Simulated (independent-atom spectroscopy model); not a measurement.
X-ray reflectivity of CaF₂ / TiN / SiO₂ / Fe / Si

Calculated: specular X-ray reflectivity by Parratt recursion with Névot-Croce roughness and Henke factors; no beam divergence or background; θ is the grazing angle of incidence, not 2θ. Photon energy 8047.8 eV; layers from the top.

```tsv
layer	density (g/cm³)	thickness (nm)	roughness of its top (nm)
CaF₂	2.73	26	0.14
TiN	5.07	5.79	0.63
SiO₂	2.1	17.4	0.89
Fe	7.01	6.9	0.81
Si	2.33	substrate	0.55
```

(θ (°), log₁₀ R): (0.070, -0.01), (0.090, -0.01), (0.110, -0.02), (0.130, -0.02), (0.150, -0.03), (0.170, -0.03), (0.190, -0.04), (0.210, -0.06), (0.230, -0.10), (0.250, -0.41), (0.270, -0.61), (0.290, -0.46), (0.310, -0.26), (0.330, -0.45), (0.350, -1.13), (0.370, -1.08), (0.390, -1.70), (0.410, -1.00), (0.430, -0.67), (0.450, -0.75), (0.470, -1.11), (0.490, -1.35), (0.510, -1.43), (0.530, -2.12), (0.550, -2.42), (0.570, -1.61), (0.590, -1.59), (0.610, -1.98), (0.630, -2.34), (0.650, -2.18), (0.670, -2.31), (0.690, -2.72), (0.710, -2.80), (0.730, -2.95), (0.750, -3.59), (0.770, -3.15), (0.790, -3.02), (0.810, -3.93), (0.830, -3.36), (0.850, -2.75), (0.870, -2.83), (0.890, -3.86), (0.910, -3.19), (0.930, -2.65), (0.950, -2.68), (0.970, -3.13), (0.990, -3.16), (1.010, -2.83), (1.030, -2.95), (1.050, -3.88)

The reflectivity stays below one half from 0.33° on. Away from its ends the grid shows 9 minima deeper than 0.02 in log₁₀ R, and log₁₀ R is -3.9 at 1.05°. Above the critical angle this step would barely resolve the fastest fringes.
